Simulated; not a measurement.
Task: Each is relaxed and computed with an electronic-structure code at the HSE06 level (PAW). Which alone has a direct gap?
A. MnO, Pmmn (Mn on 2b, O on 2a)
B. ZnSnO3, R3c (Zn on 6a, Sn on 6a, O on 18b)
C. Ba2CaMoO6, Fm-3m (Ba on 8c, Ca on 4a, Mo on 4b, O on 24e)
D. ZnCu2SiTe4, I-42m (Zn on 2a, Si on 2b, Cu on 4d, Te on 8i)

Result: B, ZnSnO3, R3c (Zn on 6a, Sn on 6a, O on 18b). ZnSnO3: gap 3.19 eV (direct); MnO: gap 2.43 eV (indirect); ZnCu2SiTe4: gap 1.11 eV (indirect); Ba2CaMoO6: gap 3.54 eV (indirect). Spin orders computed, not proven ground states: MnO, Pmmn (Mn on 2b, O on 2a) antiferromagnetic. Not the usual ambient phase: MnO, Pmmn (Mn on 2b, O on 2a). Standing as an ambient phase not checked: ZnCu2SiTe4, I-42m (Zn on 2a, Si on 2b, Cu on 4d, Te on 8i); Ba2CaMoO6, Fm-3m (Ba on 8c, Ca on 4a, Mo on 4b, O on 24e). All cells were relaxed under the symmetry of their starts (and spin orders); stability against distortions was not tested throughout. Cells of antiferromagnets are given as chemical subcells. Rows with no word on spin ran without spin polarisation. Spin–orbit coupling is left out wherever it is not named.

Potentials: the later of the program's two PAW sets.
